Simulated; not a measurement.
MgTe:
```
CELL_PARAMETERS angstrom
      4.57661     0.00000     0.00000
     -2.28831     3.96346     0.00000
      0.00000     0.00000     7.45604
ATOMIC_POSITIONS crystal
  Mg 0.66667 0.33333 0.00068
  Mg 0.33333 0.66667 0.50068
  Te 0.66667 0.33333 0.62452
  Te 0.33333 0.66667 0.12452
```

Cartesian axes are those of the cell as given.

Task: Give the proper piezoelectric stress tensor with relaxed ions from r²SCAN (plane waves, PAW).

Result: In C/m², rows x, y, z, Voigt columns; mesh uncertainty up to 0.00.
```
 0.00   0.00   0.00   0.00   0.09   0.00
 0.00   0.00   0.00   0.09   0.00   0.00
 0.11   0.11  -0.23   0.00   0.00   0.00
```

The elastic tensor of the same run (GPa):

|  | 1 | 2 | 3 | 4 | 5 | 6 |
|---|---|---|---|---|---|---|
| 1 | 56.3 | 30.5 | 25.2 | 0.0 | 0.0 | 0.0 |
| 2 | 30.5 | 56.3 | 25.2 | 0.0 | 0.0 | 0.0 |
| 3 | 25.2 | 25.2 | 62.0 | 0.0 | 0.0 | 0.0 |
| 4 | 0.0 | 0.0 | 0.0 | 11.5 | 0.0 | 0.0 |
| 5 | 0.0 | 0.0 | 0.0 | 0.0 | 11.5 | 0.0 |
| 6 | 0.0 | 0.0 | 0.0 | 0.0 | 0.0 | 12.9 |

Task: Convert to strain constants d = e·S.

Result: In pC/N:
```
 0.0   0.0   0.0   0.0   8.1   0.0
 0.0   0.0   0.0   8.1   0.0   0.0
 3.1   3.1  -6.2   0.0   0.0   0.0
```

Space group P6_3mc (wurtzite). The r²SCAN relaxation kept the symmetry of its start; of distortions, only those at the zone centre were tested. Spin–orbit coupling is left out wherever it is not named.

Potentials: the later of the program's two PAW sets.
